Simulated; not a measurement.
A run. Input:

Input:
```yaml
crystal:
  lattice:
    - [0.0, 2.3207004406, 2.3207004406]
    - [2.3207004406, 0.0, 2.3207004406]
    - [2.3207004406, 2.3207004406, 0.0]
  atoms:
    - { symbol: Zr, position: [0.0, 0.0, 0.0] }
    - { symbol: C, position: [0.5, 0.5, 0.5] }
kpoints:
  mp_grid: { grid: [15, 15, 15] }
  band_path:
    path:
      - [[0.0, 0.0, 0.0], [0.5, 0.0, 0.5], [0.625, 0.25, 0.625]]  # Γ-X-U
      - [[0.375, 0.375, 0.75], [0.0, 0.0, 0.0], [0.5, 0.5, 0.5], [0.5, 0.25, 0.75], [0.5, 0.0, 0.5]]  # K-Γ-L-W-X
    npoints: 18
basis: { xc_grid: 2 }
hamiltonian:
  xc: lda
  pseudopotentials: { kind: paw }
scf:
  n_extra_bands: 8
  convergence: { dr2_threshold: 0.0000000001 }
  occupations: { method: gaussian, width: 0.05 }
checkpoint: { write: metal.run }
output:
  forces: true
  stress: true
  eigenvalues: true
  cutoff_correction: 700 eV
  dos:
    e_range: [-15.0, 12.0]
    de: 0.05
    nscf_kmesh: { grid: [23, 23, 23] }
    projected: { site_lists: { cell: [C, Zr] } }
```

Output (shortened):

```
Pseudopotential: Zr, paw, valence charge 12
Pseudopotential: C, paw, valence charge 4
Functional definition: SPW92
Crystal: 2 atoms, lattice volume = 24.997 Å³
Basis set: ecut = 420 eV, 531 PW (Γ), exchange–correlation on 48×48×48 points (8 copies of the dense FFT grid, shifted against one another)
Bands: 16, of which v1, the nominal top of the filled ones, is band 8 counted from 1 (7 counted from 0)
Symmetry: 48 space group operations
Space group: Fm-3m (ITA 225), of the structure as read, at distance tolerance 2.9e-5 Å
k-points: 120 of 3375
SCF iter   1: F=—  HF=-4322.324119 eV  |F-HF|=—  |Δ(HF+E_count)|=         —  Δρ=7.06e-3  dr2=1.31e-2  ethr=1.77e-3  ⟨swp⟩=5.0  Hψ=8909  notcnv=0  defer=48
preconditioner: auto → none
SCF iter   2: F=—  HF=-4322.321823 eV  |F-HF|=—  |Δ(HF+E_count)|=   2.30e-3  Δρ=3.40e-3  dr2=2.99e-3  ethr=8.17e-5  ⟨swp⟩=1.0  Hψ=2882  notcnv=0  defer=219
SCF iter   3: F=—  HF=-4322.321223 eV  |F-HF|=—  |Δ(HF+E_count)|=   6.00e-4  Δρ=3.93e-4  dr2=2.61e-5  ethr=1.87e-5  ⟨swp⟩=1.7  Hψ=1857  notcnv=0  defer=219
SCF iter   4: F=—  HF=-4322.321217 eV  |F-HF|=—  |Δ(HF+E_count)|=   6.65e-6  Δρ=8.07e-5  dr2=1.50e-6  ethr=1.63e-7  ⟨swp⟩=2.4  Hψ=2419  notcnv=0  defer=219
SCF iter   5: F=—  HF=-4322.321216 eV  |F-HF|=—  |Δ(HF+E_count)|=   1.07e-7  Δρ=1.29e-5  dr2=3.23e-8  ethr=9.35e-9  ⟨swp⟩=1.7  Hψ=1865  notcnv=0  defer=219
SCF iter   6: F=-4322.321216 eV  HF=-4322.321216 eV  |F-HF|=1.46e-11  |Δ(HF+E_count)|=   8.11e-9  Δρ=8.39e-7  dr2=6.69e-11  ethr=1.00e-12  ⟨swp⟩=7.5  Hψ=9281  notcnv=0
SCF 1 converged in 6 iterations: F = -4322.321216 eV  dr2 = 6.69e-11
NSCF: frozen V_eff on 110 k-points
NSCF: frozen V_eff on 364 k-points
SCF converged after 6 iterations
Free energy (F): -4322.321216 eV
Harris-Foulkes:  -4322.321216 eV  (|F-HF|=1.46e-11)
Internal energy: -4322.320854 eV  (E = F + TS)
E sigma→0 (E₀):  -4322.321035 eV
Entropy (-TS):   -0.000363 eV (-0.181 meV/atom)
Estimated correction to a cutoff of 700 eV: -0.004473 eV
Fermi energy:    15.214007 eV
--- Per-component energies (eV) ---
  E_band       = -41.211787
  E_kinetic    = 425.272964
  E_local      = -580.831550  (includes V_loc(G=0)·N_el)
  E_nonlocal   = 109.836562
  E_hartree    = 173.606091
  E_xc         = -210.589941
  E_vxc        = -253.051264  (∫ρ·V_xc dr)
  E_paw        = -2939.829616  (= ΣΔE_a)
  E_vpaw       = -89.650654  (= ΣTr[D̂ρ^β])
  E_aug_tail   = 0.000033  (compensation charges beyond the density's cutoff)
  E_ewald      = -1300.218631
  E_core_change = 0.433233  (= ΣΔE_core)
  E_smearing   = -0.000363  (= −TS)
  E_closure    =  0.000000  (closes the sum)
  Σ components = -4322.321216   (vs F -4322.321216, Δ=0.00e0)
  [band-id]    e_kinetic+e_local+e_nonlocal+2·e_hartree+e_vxc+e_vpaw+e_augmentation_tail = -41.211726   (vs E_band -41.211787, Δ=6.05e-5)
--- Forces (eV/Å), atoms counted from 1 ---
  atom   1  Zr     0.00000000     0.00000000     0.00000000
  atom   2  C      0.00000000     0.00000000     0.00000000
  max |Σ_I F_I| component: 0.0 eV/Å
--- Stress (GPa, compression-positive) ---
       -0.001126       0.000000       0.000000
        0.000000      -0.001126       0.000000
        0.000000       0.000000      -0.001126
  P = ⅓ Tr σ = -0.0011 GPa (-0.011 kbar)
--- Band table (eV; the first three rows and the last of 120) ---
  k-point 0: bands = ["-32.5827", "-10.3156", "-10.3156", "-10.3156", "3.9241", "16.1756", "16.1756", "16.1756", "16.2797", "16.2797", "16.2797", "18.1372", "18.1372", "23.0395", "25.7454", "38.4720"]
  k-point 1: bands = ["-32.5775", "-10.3624", "-10.3195", "-10.3195", "4.0338", "15.3326", "15.5527", "15.5527", "16.5277", "16.5277", "16.8984", "18.7321", "18.7321", "23.2487", "26.0396", "37.3573"]
  k-point 2: bands = ["-32.5626", "-10.4924", "-10.3307", "-10.3307", "4.3497", "14.2967", "14.6926", "14.6926", "16.8617", "16.8617", "17.3633", "19.9054", "19.9054", "23.7836", "26.8420", "35.5905"]
  k-point 119: bands = ["-32.4198", "-10.9337", "-10.8983", "-10.6553", "5.8734", "12.3557", "12.8933", "12.9610", "18.2731", "18.8841", "21.1282", "22.6667", "22.8310", "28.8190", "29.1967", "29.2712"]
```

Cost: roughly 16 core-seconds on shared cores.

Symmetry was held in the LDA relaxation; of distortions, only those at the zone centre were tested. No spin polarisation was allowed. Scalar-relativistic: spin–orbit coupling is off unless named, which matters more the heavier the elements.

Potentials: the later of the program's two PAW sets.

The program is a plane-wave DFT code.
